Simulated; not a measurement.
YSi2Ru2:
Space group I4/mmm (No. 139); a = 4.1786 Å, b = 4.1786 Å, c = 9.5923 Å, α = 90.00°, β = 90.00°, γ = 90.00°

```csv
atom,site,symmetry,x,y,z
Y,2a,4/mmm,0.0000,0.0000,0.0000
Si,4e,4mm,0.0000,0.0000,0.3682
Ru,4d,-4m2,0.0000,0.5000,0.2500
```
(The calculation used a cell of 5 atoms; values per cell refer to that cell.)

Relaxed with PBE.

Decompose the optical modes at the zone centre into irreducible representations, and say which are infrared and Raman allowed.

Point group 4/mmm: Γ_opt = A1g + 2A2u + B1g + 2Eg + 2Eu. Infrared: A2u, Eu. Raman: A1g, B1g, Eg.

Assign frequencies (DFPT, DFT-PBE with PAW potentials).

Eu 135, A2u 142, B1g 178, Eg 195, A2u 336, Eu 376, A1g 381, Eg 387 cm⁻¹.

Subscripts of B labels follow the axes of the standard setting.

The first step of the workflow began from a Materials Project structure, measured or hypothetical; the Crystallography Open Database files this formula in space group No. 139, but the cells were not matched. Whether it is the stable phase at ambient conditions was not checked. The cell was relaxed with PBE under the symmetry of its start; of distortions, only those at the zone centre were tested. The run is not spin-polarised. As this level gives no gap, phonon frequencies hold no LO–TO term and depend on the k-mesh and smearing (Fermi–Dirac, 0.1 eV here).

Potentials: the later of the program's two PAW sets.
